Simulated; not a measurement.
Relaxed hypothetical SnO2 (space group P4_2/nmc):

```yaml
crystal:
  lattice:
    - [7.18541, 0.00000, 0.00000]
    - [3.59271, 3.59271, 0.00000]
    - [0.00000, 0.00000, 5.53234]
  atoms:
    - { symbol: Sn, position: [0.00000, 0.00000, 0.00000] }
    - { symbol: Sn, position: [0.50000, 0.00000, 0.00000] }
    - { symbol: Sn, position: [0.00000, 0.50000, 0.50000] }
    - { symbol: Sn, position: [0.50000, 0.50000, 0.50000] }
    - { symbol: O, position: [0.75000, 0.50000, 0.17682] }
    - { symbol: O, position: [0.25000, 0.50000, 0.17682] }
    - { symbol: O, position: [0.75000, 0.50000, 0.67682] }
    - { symbol: O, position: [0.25000, 0.50000, 0.67682] }
    - { symbol: O, position: [0.25000, 0.00000, 0.32318] }
    - { symbol: O, position: [0.75000, 0.00000, 0.32318] }
    - { symbol: O, position: [0.25000, 0.00000, 0.82318] }
    - { symbol: O, position: [0.75000, 0.00000, 0.82318] }
```

A phonon eigenvector at M = (0.5, 0.5, 0.0) is frozen into this cell: atom i moves by Q times the vector below, so Q is the largest atomic displacement, in Å. The cell is held. It is one choice among 2 degenerate patterns. (q is in reciprocal vectors of the primitive cell; the cell shown is doubled to hold the pattern.)

```csv
atom,x,y,z
Sn1,0.000,0.000,0.492
Sn2,0.000,0.000,-0.492
Sn3,0.000,0.000,-0.592
Sn4,0.000,0.000,0.592
O5,0.921,0.389,0.000
O6,-0.921,-0.389,0.000
O7,0.468,0.765,0.000
O8,-0.468,-0.765,0.000
O9,-0.765,-0.468,0.000
O10,0.765,0.468,0.000
O11,-0.389,-0.921,0.000
O12,0.389,0.921,0.000
```

Calculation: PBE (plane waves to 420 eV, PAW, scalar-relativistic). k mesh 9×9×6 (Γ-centred), Fermi-Dirac smearing 0.05 eV. Energies are smeared free energies. SnO2 was placed on the given prototype; in this space group it isn't among the measured cells at hand, so it is a hypothetical phase, unless it forms under other conditions; the measured ambient cells at hand have space group No. 136. SnO2 was relaxed with its symmetry unable to fall. The zero of ΔE is the undisplaced structure.

```csv
Q (Å),ΔE (meV/cell)
-0.660,withheld
-0.550,396
-0.440,-518
-0.330,-627
-0.220,-388
-0.110,-114
0.000,0
0.110,-114
0.220,-388
0.330,-627
0.440,-518
0.550,396
0.660,withheld
```

Problem. Fit an even polynomial form (powers 2, 4) to the given rows and predict ΔE at Q = 0.660.

Solution. Least squares on the 11 given rows: ΔE = (-9754)·Q² + (36570)·Q⁴, in meV/cell with Q in Å; root-mean-square residual 1.1 meV/cell. At 0.660 the fit gives 2690 meV/cell; the calculation gives 2761 meV/cell, so the extrapolation is off by -71 (-2.6 %). The quadratic term alone would give -4249 meV/cell: it is negative, as the undisplaced cell is unstable along this move.

(A displaced cell: forces are minus the slopes of the energy, force constants its curvatures, and phonons follow from these.)
